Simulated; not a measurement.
NaF (zinc blende, space group No. 216) under volume change, PBE in a plane-wave PAW code, scaled uniformly.

```tsv
V (Å³/atom)	E − E(relaxed) (meV/atom)	P (GPa)	gap on the k-mesh (eV)
15.581	16.5	3.74	5.76
16.094	…	…	…
16.608	…	…	…
17.122	0.0	0.01	5.45
17.635	1.4	-0.88	5.36
18.149	5.5	-1.64	5.27
18.663	11.8	-2.28	5.18
```

Q: Fill in the missing entries.

A: 
- 16.608, E − E(relaxed) (meV/atom): 1.7
- 16.608, P (GPa): 1.05
- 16.608, gap on the k-mesh (eV): 5.55
- 16.094, E − E(relaxed) (meV/atom): 7.0
- 16.094, P (GPa): 2.28
- 16.094, gap on the k-mesh (eV): 5.65

Q: What does a third-order Birch–Murnaghan fit give for V₀, B₀ and B′?

A: V₀ = 17.12 Å³/atom, B₀ = 32.0 GPa, B′ = 4.5.

Q: How does the gap respond to pressure near equilibrium?

A: dE_g/d ln V ≈ -3.2 eV, so dE_g/dP = −(dE_g/d ln V)/B₀ ≈ 100 meV/GPa (for the gap sampled on this mesh).

Space group F-43m (zinc blende). The start of the workflow was typed in or built on a structure type; neither database checked (COD, Materials Project) lists it. It is not the phase usual at ambient conditions (space group No. 225). Symmetry was held in the PBE relaxation; whether a distortion lowers the energy is not shown.

Potentials: the later of the program's two PAW sets.
